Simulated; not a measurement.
K2TeCl6 in space group Fm-3m (No. 225; K on 8c, Te on 4a, Cl on 24e) at seven volumes, plane-wave PAW r²SCAN, atoms relaxed at each in a fixed cubic cell. One row is withheld.

| V (Å³/atom) | P (GPa) |
|---|---|
| 26.629 | 1.99 |
| 27.507 | ? |
| 28.385 | 0.50 |
| 29.263 | 0.00 |
| 30.141 | -0.41 |
| 31.019 | -0.71 |
| 31.897 | -0.95 |

Q: Fit the shown pressures and predict the withheld one.

A: P = (3/2)B₀(x^(7/2) − x^(5/2))[1 + (3/4)(B′ − 4)(x − 1)] with x = (V₀/V)^(2/3). Least squares on the six rows gives V₀ = 29.249 Å³/atom, B₀ = 15.1 GPa, B′ = 7.33. At V = 27.507, x = 1.0418 and P = 1.16 GPa. The run itself gave 1.16 GPa.

The first step of the workflow began from a Materials Project structure, measured or hypothetical; the Crystallography Open Database copy checked does not list it. COD files the formula under space group No. 139, so this cell is another polymorph or a model. Whether it is the stable phase at ambient conditions was not checked. The cell was relaxed with r²SCAN under the symmetry of its start; its stability against distortions is not shown here. Scalar-relativistic: spin–orbit coupling is off unless named, which matters more the heavier the elements.

Potentials: the later of the program's two PAW sets.
